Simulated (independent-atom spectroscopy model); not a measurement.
Angle-resolved photoemission from 1.6 nm WSe₂ on SiO₂

Model calculation of the angle-resolved photoelectron peak ratio of a uniform film on a substrate, with effective attenuation lengths from TPP-2M inelastic mean free paths (nominal band gaps) corrected for elastic scattering by the single-scattering albedo, Dirac-Hartree-Slater cross sections, magic-angle geometry in the dipole approximation. Angles are from the surface normal. Film WSe₂ (8.92 g/cm³) on SiO₂ (2.2 g/cm³), photon energy 1253.6 eV, peaks W 4d5/2 (film) and O 1s (substrate).

Attenuation lengths: 1.46 nm for the film peak in the film, 1.12 nm for the substrate peak in the film and 2.05 nm in the substrate.

The ratio is R = R∞·[1 − exp(−d/(L_f cos θ))]/exp(−d/(L_s cos θ)), with L_f and L_s the first two lengths and R∞ = 0.7181 the ratio of the bulk signals, which holds the third.

```
emission angle (°)  film/substrate ratio
                 0                  1.98
                10                  2.04
                20                  2.24
                30                  2.66
                40                  3.50
                45                  4.23
                50                  5.37
                55                  7.30
```
